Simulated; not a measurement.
NaCuO$_{2}$:
```
CELL_PARAMETERS angstrom
      3.24281     1.36815     0.00000
     -3.24281     1.36815     0.00000
     -3.09440     0.00000     5.20813
ATOMIC_POSITIONS crystal
  Na 0.00000 0.00000 0.50000
  Cu 0.00000 0.00000 0.00000
  O  0.57463 0.42537 0.22880
  O  0.42537 0.57463 0.77120
```

x, y and z are the axes in which the lattice vectors are written.

Task: Give the high-frequency dielectric tensor and the Born effective charge tensors of the independent atoms from DFPT, DFT-PBEsol with PAW potentials.

Result: 
ε∞:
```
 3.11   0.00  -0.12
 0.00   9.10   0.00
-0.12   0.00   4.73
```
Z* of atom 1 (Na), rows: field, columns: displacement, in e:
```
 1.07   0.00  -0.10
 0.00   0.99   0.00
-0.13   0.00   1.52
```
Z* of atom 2 (Cu), rows: field, columns: displacement, in e:
```
 0.71   0.00  -0.02
 0.00   4.22   0.00
-0.26   0.00   0.60
```
Z* of atom 3 (O), rows: field, columns: displacement, in e:
```
-0.89   0.00   0.06
 0.00  -2.60   0.00
 0.20   0.00  -1.06
```

Static charges for comparison (Bader): Na1 +0.86, Cu2 +1.16, O3 -1.01 e. Born charges measure polarisation by displacement and can exceed these by far.

Space group C2/m. The workflow started from a Materials Project entry (that database holds measured and hypothetical structures alike); the Crystallography Open Database files this formula in space group No. 12, but the cells were not matched. Whether it is the stable phase at ambient conditions was not checked. The cell was relaxed with PBEsol under the symmetry of its start; whether a distortion lowers the energy is not shown. No spin polarisation was allowed. No Hubbard U is applied.

Potentials: the later of the program's two PAW sets.
